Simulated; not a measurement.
**DyMgF: competing structures**

The calculation used DFT PBE, scalar-relativistic, plane waves, PAW, and for the lanthanide a 4f-in-core norm-conserving potential. All cells share a 630 eV cutoff and Γ-centred k meshes spaced at most about 0.3 Å⁻¹ (about 0.25 or finer for metals, 2π included). No spin polarisation.

The zero of energy is the elements' standard structures at the same level (F₂ as a molecule); no fitted shifts are applied.

These are static total energies at zero pressure. The comparison covers the computed candidates alone. For metals, differences of a few meV/atom aren't resolved.

Invented guesses were relaxed alike, and ends that match in structure were merged. ΔE counts from the first row. Coordination counts F atoms around Dy and Mg (those within 1.25 times the shortest such distance or 1.15 times the sum of covalent radii, 1.27 where that leaves under three; the shortest distance is added where it exceeds 1.18 times the sum of covalent radii). The ends were matched against large subsets of the Crystallography Open Database and the Materials Project, so a missing match doesn't prove that a structure is unreported.

```
#                              reached from  type and space group  atoms  Å³/atom           coordination  ΔE (meV/atom)  gap on mesh (eV)  in databases
1                      PrCoGe type (P4/nmm)      P4/nmm (No. 129)      6     21.0  Dy 4 from 4.3 Å, Mg 4              0              0.00      no match
2                               random cell         R3m (No. 160)      3     21.4             Dy 3, Mg 1             58              0.00      no match
3  CoSbS type (Pmn2_1), changed on relaxing         Pmmn (No. 59)      6     20.8             Dy 1, Mg 2             59              0.00      no match
4                               random cell        P3m1 (No. 156)      3     21.0             Dy 3, Mg 1             67              0.00      no match
5                         ScBrO type (Pmmn)         Pmmn (No. 59)      6     21.6  Dy 1 from 4.0 Å, Mg 4             83              0.00      no match
6                       ZrGaAu type (P-6m2)       P-6m2 (No. 187)      3     24.3  Dy 3, Mg 6 from 3.6 Å            108              0.00      no match
```

The lowest: Space group P4/nmm (No. 129), tetragonal, a = 3.491 Å, c = 10.344 Å. Dy has 8 Dy at 3.49–3.53 Å and 4 Mg at 3.67 Å; Mg is surrounded by 4 F at 2.12 Å, 8 Mg at 3.44–3.49 Å and 4 Dy at 3.67 Å; around F lie 4 Mg at 2.12 Å and 4 F at 2.47 Å. Its energy over the elements is −1.59 eV/atom. It lies below the elements, which doesn't yet make it stable against other compounds or structures. An observed structure of this formula, if there is one, may be missing.

Space group P4/nmm:1 (No. 129). a = 3.491 Å, b = 3.491 Å, c = 10.344 Å, α = 90.00°, β = 90.00°, γ = 90.00°
```
atom  site  symmetry       x       y       z
  Dy    2c       4mm  0.0000  0.5000  0.3778
  Mg    2c       4mm  0.0000  0.5000  0.8842
   F    2a      -4m2  0.0000  0.0000  0.0000
```

The second: Space group R3m (No. 160), trigonal, a = 3.473 Å, c = 18.439 Å. Dy has 3 F at 2.54 Å, 3 Mg at 3.23 Å and 6 Dy at 3.47 Å; Mg is surrounded by 1 F at 2.06 Å, 3 Dy at 3.23 Å and 6 Mg at 3.47 Å; F has 1 Mg at 2.06 Å and 3 Dy at 2.54 Å. Counting F atoms around Dy and Mg, the first has Dy 4 from 4.3 Å, Mg 4 and the second has Dy 3, Mg 1. Cells relaxed within their symmetry can be saddle points. Some types were kept out of the candidates beforehand, so the set may lack a known form.

The lanthanide is trivalent by construction, without f bands, f moments or other valences. The reference runs of the other elements, and any phases without the lanthanide, used 420 eV, which shifts energies against them by under 10 meV/atom. The lanthanide's reference is the lowest of its hcp, dhcp and fcc cells.
